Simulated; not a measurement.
CaS (rock salt, space group No. 225) under volume change, plane-wave PAW PBE, scaled uniformly.

```
V (Å³/atom)  E − E(relaxed) (meV/atom)  P (GPa)  gap on the k-mesh (eV)
-----------  -------------------------  -------  ----------------------
21.199                            39.3     6.52                    2.15
21.898                            16.5     4.00                    2.23
22.597                             3.9     1.84                    2.31
23.296                             0.0    -0.01                    2.38
23.995                             3.6    -1.59                    2.44
24.694                            13.6    -2.95                    2.50
25.393                            29.0    -4.11                    2.54
```

What does a third-order Birch–Murnaghan fit give for V₀, B₀ and B′?

V₀ = 23.29 Å³/atom, B₀ = 57.0 GPa, B′ = 4.1.

How does the gap respond to pressure near equilibrium?

dE_g/d ln V ≈ 2.2 eV, so dE_g/dP = −(dE_g/d ln V)/B₀ ≈ -38 meV/GPa (for the gap sampled on this mesh).

Space group Fm-3m (rock salt). Symmetry was held in the PBE relaxation.

Potentials: the later of the program's two PAW sets.
